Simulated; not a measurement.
In the unnamed program at the PBEsol level (PAW), NiO in the nearly rock salt structure (R-3m) relaxes to a = 2.923 Å, c = 7.087 Å. O has 6 nearest neighbours from 2.06 Å (octahedral); Ni has 6 nearest neighbours from 2.06 Å (octahedral). Against the elements it lies at -0.61 eV/atom, with no fitted shifts.

The Kohn–Sham gap is 0.72 eV (indirect). Electrons at the band edge weigh 0.90 mₑ (isotropic). The hole mass is 0.47, 0.93, 7.5 mₑ (principal values). The magnetic state found is antiferromagnetic.

An equation-of-state fit gives a bulk modulus of 223 GPa. The elastic constants imply a Debye temperature near 532 K. Perturbation theory gives ε∞ = 22.1 (xx = yy), 22.8 (zz). Born charges are O -2.31, Ni +2.31 e.

The cell lies within 0.08 Å of space group Fm-3m (rock salt), so the lower symmetry may be a remainder of the relaxation or due to the spin order. The PBEsol relaxation kept the symmetry of its start, as lowered by the spin order. Magnetic state: antiferromagnetic, chosen from 3 collinear starts compared on coarse meshes (ties went to the first, and starts can fall back to one state), not a proven ground state. Textbook magnetic order: antiferromagnetic. No Hubbard U is applied. The references are the lowest solids computed at this level, not always the standard phases (solids in place of the gases).

Potentials: the later of the program's two PAW sets.
